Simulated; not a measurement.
Starting cell, TiSi2 (C54 type, space group Fddd):

```xyz
6
Lattice="0.0000 4.0901 4.2497 2.3801 0.0000 4.2497 2.3801 4.0901 0.0000" Properties=species:S:1:pos:R:3 pbc="T T T"
Si     2.3801     5.4294     4.2497
Si     2.3801     2.7508     4.2497
Si     3.5701     4.7959     6.3745
Si     3.5701     7.4745     6.3745
Ti     0.0000     0.0000     0.0000
Ti     1.1900     2.0451     2.1248
```

Scan: atom 6 (Ti, nearest neighbour Si at 2.536 Å; its periodic images, 4.7 Å or more away, move with it) is displaced along Cartesian x, direction (1.000, 0.000, 0.000) in Cartesian axes, by s. The other atoms stay.

Calculation: PBEsol (plane waves to 420 eV, PAW, scalar-relativistic). k mesh 10×10×10 (Γ-centred), Fermi-Dirac smearing 0.05 eV. The energy includes the smearing's −TS. With partly filled bands, energies and forces of such displacements shift with the k mesh and the smearing. The PAW data are the program's earlier set. TiSi2 is run without spin polarisation. TiSi2 was relaxed with its symmetry unable to fall. ΔE is measured from the undisplaced structure. The last digit holds for this mesh only.

```
s (Å)   ΔE (meV/cell)
------  -------------
-0.250          424.1
-0.200       withheld
-0.150          151.6
-0.100           67.2
-0.050           16.8
0.000             0.0
0.050            16.8
0.100            67.2
0.150           151.6
0.200        withheld
0.250           424.1
```

**Question.** Fit an even polynomial form (powers 2, 4) to the given rows and predict ΔE at s = -0.200.

**Answer.** Least squares on the 9 given rows: ΔE = (6710)·s² + (1207)·s⁴, in meV/cell with s in Å; root-mean-square residual 0.02 meV/cell. At -0.200 the fit gives 270.3 meV/cell; the calculation gives 270.3 meV/cell, the same to the digits shown. The quadratic term alone would give 268.4 meV/cell.

(For displaced atoms, the force is minus the slope of the energy, and its curvature is a force constant, which sets phonon frequencies.)
